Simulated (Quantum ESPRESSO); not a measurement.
Field gradients of CsGeBr$_{3}$ from the PAW reconstruction of the field gradient on a scalar-relativistic PBE ground state (a modified build of Quantum ESPRESSO, JTH datasets). The input of pw.x:

```
&CONTROL
  calculation = 'scf'
  prefix = 'x'
  pseudo_dir = './pseudo'
  outdir = './out'
  tprnfor = .true.
/
&SYSTEM
  ibrav = 0
  nat = 5
  ntyp = 3
  ecutwfc = 40
  ecutrho = 160
  occupations = 'fixed'
  nbnd = 26
/
&ELECTRONS
  conv_thr = 1e-11
/
ATOMIC_SPECIES
Cs 132.905 Cs.GGA_PBE-JTH.UPF
Ge 72.630 Ge.GGA_PBE-JTH.UPF
Br 79.904 Br.GGA_PBE-JTH.UPF
CELL_PARAMETERS angstrom
    5.477996700000     0.000000000000     0.000000000000
    0.000000000000     5.477996700000     0.000000000000
    0.000000000000     0.000000000000     5.643996600000
ATOMIC_POSITIONS crystal
Cs     0.000000000000     0.000000000000     0.000000000000
Ge     0.500000000000     0.500000000000     0.500000000000
Br     0.500000000000     0.500000000000     0.000000000000
Br     0.000000000000     0.500000000000     0.500000000000
Br     0.500000000000     0.000000000000     0.500000000000
K_POINTS automatic
4 4 4 0 0 0
```
The cell was made here from a computed Materials Project entry: strained by +2 % along the cube axis and by -1 % across it, atoms relaxed (PBE without dispersion, pw.x of Quantum ESPRESSO, symmetry kept). The parent is CsGeBr3 in Pm-3m; whether this form has been observed was not checked. Stability against distortions was not tested.

Vzz is the sum of three terms, each taken along its main axis: the smooth valence density, the ions (nucleus and frozen core) with the augmentation charges of all other spheres, and the all-electron minus smooth density in the atom's own sphere. The split hangs on the datasets.  Cores are frozen. Against all-electron runs on small test molecules, this scheme's |Vzz| missed by −5 % on Br. Cs, Ge had no test against all-electron runs. Spin–orbit coupling is left out, a limit on Cs.

```tsv
site	smooth valence density	ions and other spheres	own sphere	Vzz (a.u.)
Cs (atom 1)	-0.001	0.001	?	?
Ge (atom 2)	0.025	-0.021	?	?
Br1 (atom 3)	-0.064	0.138	?	?
Br2 (atoms 4, 5)	-0.080	0.155	?	?
```

**Question.** Complete the blanks.

**Answer.** 
- Cs (atom 1), own sphere: 0.032
- Cs (atom 1), Vzz (a.u.): 0.032
- Ge (atom 2), own sphere: 0.180
- Ge (atom 2), Vzz (a.u.): 0.184
- Br1 (atom 3), own sphere: 2.732
- Br1 (atom 3), Vzz (a.u.): 2.806
- Br2 (atoms 4, 5), own sphere: 2.729
- Br2 (atoms 4, 5), Vzz (a.u.): 2.804
